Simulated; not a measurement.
**Reading a calculation: zincblende-structured RaS**

Level of theory: DFT, PBE, scalar-relativistic, no spin polarisation; plane waves to 600 eV with PAW datasets, 8×8×8 k-mesh, Gaussian smearing of 0.05 eV. The datasets are the program's generated set soft_2.

This is a trial structure: the heavier alkaline earths' oxides and chalcogenides take the rock-salt structure.

The relaxed structure (symmetry read at 0.01 Å). It takes space group F-43m (No. 216, cubic). Conventional cell: a = 7.242 Å, b = 7.242 Å, c = 7.242 Å, α = 90.00°, β = 90.00°, γ = 90.00°. Around Ra (site symmetry -43m) lie 4 S at 3.14 Å. S (site symmetry -43m) has 4 Ra at 3.14 Å as nearest neighbours. (Shells end 15 % past the nearest neighbour.)

Results at this level of theory:

* Volume: 47.47 Å³/atom
* Band gap: 2.16 eV
* Smallest direct gap: 2.86 eV
* Bader charges: Ra 1.45; S -1.45 e
* Formation energy from the elements (0 K, uncorrected): -1.75 eV/atom
* Bulk modulus (Birch–Murnaghan): 25 GPa
* Pressure derivative B0′: 4.1
* Shear modulus (Hill): 3.9 GPa
* Young's modulus: 11.2 GPa
* Poisson's ratio: 0.43
* Elastically stable: yes

Formal charges Ra²⁺, S²⁻ balance and leave closed shells on every ion, so a band insulator is expected, and the gap is 2.16 eV.

It is indirect: 2.16 eV, against 2.86 eV for the smallest direct gap. Within 0.6 eV of the edges the projected states are 97 % S 3p at the top of the valence band and 79 % Ra 7s at the bottom of the conduction band. The lowest excitation takes an electron from S back to Ra, as in polar semiconductors.

Question: How ionic is it?

Answer: Bader charges against formal ones: Ra +1.45 (+2), S −1.45 (−2). The cations give up 72 % of the formal charge; Bader charges stay under formal ones because the anions' density reaches into the cations' basins.

Question: How stiff is it, in energy terms?

Answer: B0·V0 = 25.3 GPa × 47.47 Å³ = 7.50 eV/atom sets the scale: near the minimum ΔE ≈ ½ B0 V0 x², with x = V/V0 − 1, and a pressure of 0.25 GPa squeezes the volume by about 1 %. At the ends of the curve: x = −5.5 % predicts 11.3 meV/atom and the run gives 12.4; x = +10.0 % predicts 37.7 meV/atom and the run gives 32.0. Compression costs more and expansion less than the parabola says, since the crystal stiffens as it shrinks; B0′ measures that.

Question: Which Debye temperature follows from the elastic moduli?

Answer: K = 25 GPa and G = 3.9 GPa (Hill). With a density of 4.513 g/cm³ (mean mass 129.0 u, 47.47 Å³/atom), K = 25.30 and G = 3.94 GPa from the unrounded constants, v_l = √((K + 4G/3)/ρ) = 2600 m/s and v_t = √(G/ρ) = 930 m/s. The mean [(1/v_l³ + 2/v_t³)/3]^(−1/3) is 1060 m/s, and θ_D = (ħ/k_B)(6π²/V)^(1/3) v_m ≈ 87 K, with V the volume an atom.

Semilocal functionals underestimate band gaps, commonly by a third or more. These numbers lack spin–orbit coupling.

Wall-clock times with 2 atoms in the input, where recorded: PBE single point (8 runs), 2.4 to 14 s each; PBE elastic-constant run, 55 s. They ran on 2 threads (processor not recorded). The times give a sense of scale, and aren't a controlled comparison. The program was a development build.
